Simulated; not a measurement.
WBr₂: relaxation

The command:

```bash
dft run input.yaml --threads 2 --pin off --max-ram 3584MiB --backend cpu --events-out ev --progress --plain --runs-dir out
```

The input file (plane waves):

```yaml
crystal:
  lattice:
    - [6.57745679, 0.0, 0.0]
    - [0.0, 6.57745679, 0.0]
    - [0.0, 0.0, 3.7488792]
  atoms:
    - { symbol: W, position: [0.0, 0.0, 0.0] }
    - { symbol: W, position: [0.5, 0.5, 0.5] }
    - { symbol: Br, position: [0.3, 0.3, 0.0] }
    - { symbol: Br, position: [0.2, 0.8, 0.5] }
    - { symbol: Br, position: [0.7, 0.7, 0.0] }
    - { symbol: Br, position: [0.8, 0.2, 0.5] }
  symmetry: { tolerance: 0.0003 }
kpoints:
  mp_grid: { grid: [5, 5, 9], shift: [0, 0, 0] }
magnetization:
  spin_polarized: false
scf:
  occupations: { method: fermi_dirac, width: 0.0207 }
  lower_state_search: "off"
hamiltonian:
  pseudopotentials: { kind: paw }
  xc: pbesol
basis:
  ecutwfc: 420
  fft_grid_basis: typed
relax:
  max_steps: 40
  cell: { p_target: 0.0 }
  f_tol: 0.03
output:
  forces: true
  stress: true
  eigenvalues: true
  bader: true
  populations: true
  elf: true
  write_potential: true
  volumetric_format: npy
  dos:
    e_range: [-12, 8]
    de: 0.05
    projected: { site_lists: { Br: [Br], W: [W] } }
checkpoint:
  read: saved_state
```

Origin of the cell: a known structure type with other elements, at an estimated volume, so it need not be a known compound.

The saved state is a converged single point of the same cell.

Steps («new basis» is an SCF on plane waves selected anew at the same cell):

| step | ΔF (meV/atom) | max force component (eV/Å) | P (GPa) | volume (Å³) | SCF iterations | step was |
| --- | --- | --- | --- | --- | --- | --- |
| 1 | 0.0 | 0.195 | -10.48 | 162.19 | 6 | accepted |
| 2 | -195.0 | 0.352 | -3.45 | 140.06 | 7 | accepted |
| 3 | -208.0 | 0.456 | 3.99 | 128.43 | 7 | accepted |
| 4 | -231.5 | 0.080 | 0.19 | 132.82 | 6 | accepted |
| 5 | -232.0 | 0.005 | 0.03 | 132.83 | 6 | accepted |
| 6 | -232.0 | 0.000 | 0.00 | 132.88 | 5 | accepted |
| 7 | -231.3 | 0.000 | 0.00 | 132.88 | 6 | new basis |

Step 1, with forces in eV/Å:

```xyz
6
Lattice="6.577 0.000 0.000 0.000 6.577 0.000 0.000 0.000 3.749" Properties=species:S:1:pos:R:3:forces:R:3 pbc="T T T" step=1
W     0.000    0.000    0.000    0.000    0.000    0.000
W     3.289    3.289    1.874    0.000    0.000    0.000
Br    1.973    1.973    0.000   -0.195   -0.195    0.000
Br    1.315    5.262    1.874    0.195   -0.195    0.000
Br    4.604    4.604    0.000    0.195    0.195    0.000
Br    5.262    1.315    1.874   -0.195    0.195    0.000
```

Step 2, with forces in eV/Å:

```xyz
6
Lattice="6.267 0.000 0.000 0.000 6.267 0.000 0.000 0.000 3.566" Properties=species:S:1:pos:R:3:forces:R:3 pbc="T T T" step=2
W     0.000    0.000    0.000    0.000    0.000    0.000
W     3.133    3.133    1.783    0.000    0.000    0.000
Br    1.834    1.834    0.000   -0.352   -0.352    0.000
Br    1.299    4.968    1.783    0.352   -0.352    0.000
Br    4.432    4.432    0.000    0.352    0.352    0.000
Br    4.968    1.299    1.783   -0.352    0.352    0.000
```

Step 3, with forces in eV/Å:

```xyz
6
Lattice="6.160 0.000 0.000 0.000 6.160 0.000 0.000 0.000 3.385" Properties=species:S:1:pos:R:3:forces:R:3 pbc="T T T" step=3
W     0.000    0.000    0.000    0.000    0.000    0.000
W     3.080    3.080    1.692    0.000    0.000    0.000
Br    1.724    1.724    0.000    0.456    0.456    0.000
Br    1.356    4.804    1.692   -0.456    0.456    0.000
Br    4.436    4.436    0.000   -0.456   -0.456    0.000
Br    4.804    1.356    1.692    0.456   -0.456    0.000
```

Step 4, with forces in eV/Å:

```xyz
6
Lattice="6.315 0.000 0.000 0.000 6.315 0.000 0.000 0.000 3.330" Properties=species:S:1:pos:R:3:forces:R:3 pbc="T T T" step=4
W     0.000    0.000    0.000    0.000    0.000    0.000
W     3.158    3.158    1.665    0.000    0.000    0.000
Br    1.784    1.784    0.000   -0.080   -0.080    0.000
Br    1.373    4.942    1.665    0.080   -0.080    0.000
Br    4.531    4.531    0.000    0.080    0.080    0.000
Br    4.942    1.373    1.665   -0.080    0.080    0.000
```

Step 7, with forces in eV/Å:

```xyz
6
Lattice="6.331 0.000 0.000 0.000 6.331 0.000 0.000 0.000 3.315" Properties=species:S:1:pos:R:3:forces:R:3 pbc="T T T" step=7
W     0.000    0.000    0.000    0.000    0.000    0.000
W     3.165    3.165    1.658    0.000    0.000    0.000
Br    1.781    1.781    0.000    0.000    0.000    0.000
Br    1.384    4.946    1.658    0.000    0.000    0.000
Br    4.550    4.550    0.000    0.000    0.000    0.000
Br    4.946    1.384    1.658    0.000    0.000    0.000
```

| Property | Result |
| --- | --- |
| Free energy lowered by | 231.3 meV/atom |
| Volume change | -18.07 % |
| Final pressure | 0.00 GPa |
| Relaxation steps listed | 7 |

Caveats: no moments, though an odd count or open d shells may carry them; no spin-orbit coupling, though heavy elements are present; the relaxation held the start's symmetry, so the end may be a saddle point.

It ran for 58 s on 2 threads of Arm Neoverse V2, on a shared host, peak memory 0.51 GiB, from a saved density.
